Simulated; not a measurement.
KNbO3 (cubic perovskite)

```yaml
crystal:
  lattice:
    - [3.99619, 0.00000, 0.00000]
    - [0.00000, 3.99619, 0.00000]
    - [0.00000, 0.00000, 3.99619]
  atoms:
    - { symbol: K, position: [0.00000, 0.00000, 0.00000] }
    - { symbol: Nb, position: [0.50000, 0.50000, 0.50000] }
    - { symbol: O, position: [0.00000, 0.50000, 0.50000] }
    - { symbol: O, position: [0.50000, 0.50000, 0.00000] }
    - { symbol: O, position: [0.50000, 0.00000, 0.50000] }
```

This relaxed cell (volume V₀) is scaled evenly in all directions, its shape held. Symmetry pins the atoms to their sites.

Calculation: r2SCAN (plane waves to 500 eV, PAW, scalar-relativistic). k mesh 9×9×9 (Γ-centred), Fermi-Dirac smearing 0.05 eV. E stands for the smeared free energy. Stress and pressure are positive under compression. KNbO3 is run without spin polarisation. KNbO3 was relaxed with its symmetry unable to fall. This is a high-temperature form of KNbO3. The zero of ΔE is the relaxed starting cell.

```json
[
 {"V (Å³/atom)": "11.998", "ΔE (meV/atom)": "withheld"},
 {"V (Å³/atom)": "12.125", "ΔE (meV/atom)": "21.4"},
 {"V (Å³/atom)": "12.253", "ΔE (meV/atom)": "13.4"},
 {"V (Å³/atom)": "12.381", "ΔE (meV/atom)": "7.4"},
 {"V (Å³/atom)": "12.508", "ΔE (meV/atom)": "3.2"},
 {"V (Å³/atom)": "12.636", "ΔE (meV/atom)": "0.8"},
 {"V (Å³/atom)": "12.764", "ΔE (meV/atom)": "0.0"},
 {"V (Å³/atom)": "12.891", "ΔE (meV/atom)": "0.8"},
 {"V (Å³/atom)": "13.019", "ΔE (meV/atom)": "3.0"},
 {"V (Å³/atom)": "13.146", "ΔE (meV/atom)": "6.6"},
 {"V (Å³/atom)": "13.274", "ΔE (meV/atom)": "11.6"},
 {"V (Å³/atom)": "13.402", "ΔE (meV/atom)": "17.8"},
 {"V (Å³/atom)": "13.529", "ΔE (meV/atom)": "25.1"}
]
```

Task: Fit a third-order Birch-Murnaghan form (E₀, V₀, B₀, B₀′ free) to the given rows and predict ΔE at V = 11.998.

Result: Least squares on the 12 given rows: ΔE = E₀ + (9V₀B₀/16)·y²·[2 + (B₀′ − 4)y], y = (V₀/V)^(2/3) − 1, with V₀ = 12.763 Å³/atom, B₀ = 195.2 GPa (160.2 GPa = 1 eV/Å³; the term in eV is multiplied by 1000), B₀′ = 4.63, E₀ = 0.00 meV/atom; root-mean-square residual 0.02 meV/atom. At 11.998 the fit gives 31.4 meV/atom; the calculation gives 31.4 meV/atom, the same to the digits shown. For the pressure the fit gives 13.9 GPa against the computed 13.9 GPa.

(A scan under strain: stresses follow from slopes of the energy per volume, elastic moduli from its curvatures.)
